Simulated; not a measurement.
According to the unnamed program at the PBE level (PAW), MgCdO2 in the trigonal phase (P3m1; Cd on 1b, O on 1b, Mg on 1c, O on 1c) relaxes to a = 3.437 Å, c = 5.665 Å. Cd has 4 nearest neighbours from 2.18 Å (tetrahedral); O on 1b has 4 nearest neighbours from 2.06 Å (tetrahedral); Mg has 4 nearest neighbours from 1.97 Å (tetrahedral). Its formation energy from the elements is -1.75 eV/atom, with no fitted shifts.

The Kohn–Sham gap is 0.84 eV (direct). The valence maximum lies at Γ and the conduction minimum at Γ. Gap from PBE with spin–orbit coupling: 0.83 eV. Electrons at the band edge weigh 0.20 mₑ (isotropic).

The bulk modulus is 97.5 GPa.

The start of the workflow was typed in or built on a structure type; neither database checked (COD, Materials Project) lists it. Whether it is the stable phase at ambient conditions was not checked. The PBE relaxation kept the symmetry of its start; its stability against distortions is not shown here. The references are the lowest solids computed at this level, not always the standard phases (solids in place of the gases). Spin–orbit coupling is left out wherever it is not named.

Potentials: the earlier of the program's two PAW sets.
